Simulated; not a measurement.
TePd (Cmcm), relaxed and computed with several functionals (plane waves, PAW).

```
functional  a (Å)  c (Å)  V (Å³/atom)  ΔH_f (eV/atom)
----------  -----  -----  -----------  --------------
PBE         3.856  4.095        20.96           -0.25
PBEsol      3.791  4.040        19.91           -0.29
r²SCAN      3.881  4.001        20.83           -0.23
```

This Cmcm cell (Te on 4c, Pd on 4c) is hypothetical: it was built by geometry and isn't in the databases checked. Real PdTe crystallises in the hexagonal NiAs type, so the table doesn't describe the known compound. All cells were relaxed under the symmetry of their starts (and spin orders); stability against distortions was not tested throughout. Named crystals with no word on spin ran without spin polarisation. Scalar-relativistic: spin–orbit coupling is off unless named, which matters more the heavier the elements.

Potentials: the earlier of the program's two PAW sets. The files were generated under PBE; for other functionals the program regenerates the frozen cores, and for LDA and PBEsol the local potential too.

The program is a plane-wave DFT code.

Formation energies count from the lowest solids of the elements computed at the same level, not from gases.
